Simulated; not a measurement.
Consider the following.

IrO2:
```cif
data_IrO2
_chemical_formula_sum 'Ir1 O2'
_space_group_name_H-M_alt 'P 1'
_space_group_IT_number 1
_cell_length_a 3.50313
_cell_length_b 3.50313
_cell_length_c 3.50313
_cell_angle_alpha 60.000
_cell_angle_beta 60.000
_cell_angle_gamma 60.000
loop_
_space_group_symop_operation_xyz
  'x, y, z'
loop_
_atom_site_label
_atom_site_type_symbol
_atom_site_fract_x
_atom_site_fract_y
_atom_site_fract_z
_atom_site_occupancy
Ir1 Ir 0.00000 0.00000 0.00000 1
O1 O 0.25000 0.25000 0.25000 1
O2 O 0.75000 0.75000 0.75000 1
```

This is the PBE-relaxed structure.

Question: All from PBE in a plane-wave PAW code, unless another level is named. Estimate the electronic character.

Answer: metallic (no gap).

Question: And the formation energy from the elements (no fitted shifts)?

Answer: -0.35 eV/atom.

Question: Give the density of states at the Fermi level.

Answer: 0.44 states/eV per atom (mean over ±0.08 eV).

Space group Fm-3m (fluorite). A made-up cell: these elements were put on the sites of a structure type; neither database checked (COD, Materials Project) lists it. It is not the phase usual at ambient conditions (space group No. 136). The cell was relaxed with PBE under the symmetry of its start; whether a distortion lowers the energy is not shown. No spin polarisation was allowed. With an odd number of electrons in the cell and no spin polarisation, the count alone makes it a metal. The references are the lowest solids computed at this level, not always the standard phases (solids in place of the gases). Spin–orbit coupling is left out wherever it is not named.

Potentials: the later of the program's two PAW sets.
